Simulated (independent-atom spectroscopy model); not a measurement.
**Microprobe k-ratios of LaGa₂Ni**

Material: LaGa₂Ni, density 7.108 g/cm³ (from a DFT-relaxed cell). Simulated microprobe data: single-scattering Monte Carlo (8000 tracks, Dirac elastic cross sections, Joy-Luo stopping), k-ratios against notional pure-element standards, absorption on the way out, no fluorescence or Coster-Kronig feeding. H to Be give no line.

Beam 20 keV at normal incidence, take-off angle 40°.

```
 line  mass share (%)  k-ratio  k / mass fraction  escaping fraction  mean depth (nm)
La Lα            41.2    0.381               0.92               0.90              350
Ga Kα            41.4    0.413               1.00               0.95              280
Ni Kα            17.4    0.183               1.05               0.93              310
```

Run: 0.79 s of CPU time on 1 thread of Intel(R) Xeon(R) Processor @ 2.60GHz (shared host), peak memory 0.87 GiB. The time includes the standards where they had not yet been cached.
